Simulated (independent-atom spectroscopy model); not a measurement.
Simulated: specular X-ray reflectivity by Parratt recursion with Névot-Croce roughness and Henke factors; no beam divergence or background; θ is the grazing angle of incidence, not 2θ. Photon energy 6930.3 eV (λ = 1.7890 Å).

Q: A film of CeO₂ lies on GaAs (density 5.32 g/cm³, roughness 0.7 nm). What thickness, density and surface roughness give this curve?

(θ (°), log₁₀ R): (0.100, -0.04), (0.150, -0.07), (0.200, -0.09), (0.250, -0.13), (0.300, -0.19), (0.350, -0.30), (0.400, -0.54), (0.450, -0.98), (0.500, -1.39), (0.550, -1.50), (0.600, -1.68), (0.650, -2.01), (0.700, -2.26), (0.750, -2.28), (0.800, -2.33), (0.850, -2.53), (0.900, -2.81), (0.950, -2.95), (1.000, -2.92), (1.050, -2.96), (1.100, -3.14), (1.150, -3.39), (1.200, -3.51), (1.250, -3.47), (1.300, -3.49), (1.350, -3.64), (1.400, -3.87), (1.450, -4.02), (1.500, -3.99), (1.550, -3.98), (1.600, -4.09), (1.650, -4.31), (1.700, -4.48), (1.750, -4.48), (1.800, -4.46), (1.850, -4.53), (1.900, -4.72), (1.950, -4.91), (2.000, -4.97), (2.050, -4.94)

A: The curve was made with thickness 18.9 nm, density 6.69 g/cm³ and roughness 0.59 nm. In a fit the fringe spacing fixes the thickness, the fringe contrast, and the critical angle where the film's is the higher one, the density, and the decay at high angle the roughness. Three successive clear minima on this grid, from 1.45° to 2°, give λ/(2Δsin θ) ≈ 19 nm without a refraction correction.
